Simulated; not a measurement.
Mn3Si:
```
Mn3Si
1.0
    2.89582     0.00000     0.00000
    0.00000     2.89582     0.00000
    0.00000     0.00000     5.57052
Mn Si
3 1
Direct
  0.00000   0.00000   0.73229
  0.00000   0.00000   0.26771
  0.50000   0.50000   0.00000
  0.50000   0.50000   0.50000
```
The run started spin-polarised and ended ferrimagnetic, with the first two Mn antiparallel to the third.

Relaxed with r²SCAN. Special points in fractions of this cell's reciprocal vectors: Γ (0.000, 0.000, 0.000); X (0.000, 0.500, 0.000); M (0.500, 0.500, 0.000); Z (0.000, 0.000, 0.500); R (0.000, 0.500, 0.500); A (0.500, 0.500, 0.500).

**Question.** List the band energies nearest the Fermi level at these points for DFT-r²SCAN with PAW potentials.

**Answer.** In eV from the Fermi level; about four levels below and three above (degenerate sets whole), none deeper than 8.9 eV; points with the same levels are listed once.

| k | below | above |
|---|---|---|
| Γ ↑ | -1.90 -0.93 -0.84 -0.84 | 1.13 1.16 1.52 1.52 |
| X ↑ | -1.46 -1.04 -0.85 -0.85 | 0.17 0.51 0.86 |
| M ↑ | -1.81 -1.64 -1.20 -1.20 | 0.76 0.76 0.91 |
| Z ↑ | -1.15 -0.50 -0.50 -0.43 | 0.79 0.79 0.90 |
| R ↑ | -1.07 -0.70 -0.38 -0.12 | 0.14 0.22 1.07 |
| A ↑ | -1.81 -1.35 -1.35 -1.30 | 0.78 0.92 0.97 |
| Γ ↓ | -1.59 -1.45 -1.45 -1.22 | 0.91 1.42 1.87 1.87 |
| X ↓ | -2.53 -1.90 -1.49 -1.11 | 0.59 0.86 0.91 |
| M ↓ | -1.93 -1.93 -0.41 -0.10 -0.10 | 0.44 0.53 0.70 |
| Z ↓ | -1.56 -1.56 -1.43 -1.40 | 1.18 1.37 1.37 |
| R ↓ | -2.20 -2.19 -2.08 -2.00 -1.80 | 0.54 0.76 1.17 |
| A ↓ | -2.86 -2.86 -2.20 -2.12 -2.12 | 0.46 0.51 1.06 |

Space group P4/mmm. The first step of the workflow began from a Materials Project structure, measured or hypothetical; the Crystallography Open Database copy checked does not list it. COD files the formula under space group No. 225, so this cell is another polymorph or a model. Its standing as an ambient phase is unchecked. Symmetry was held in the r²SCAN relaxation; its stability against distortions is not shown here. Spin order of the final state: ferrimagnetic, chosen from 5 collinear starts compared on coarse meshes (ties went to the first, and starts can fall back to one state), not a proven ground state. Other orbital occupations within this spin state were not tried. For itinerant 3d metals, meta-GGAs of the SCAN family and hybrids are commonly reported to give too large moments.

Potentials: the later of the program's two PAW sets.
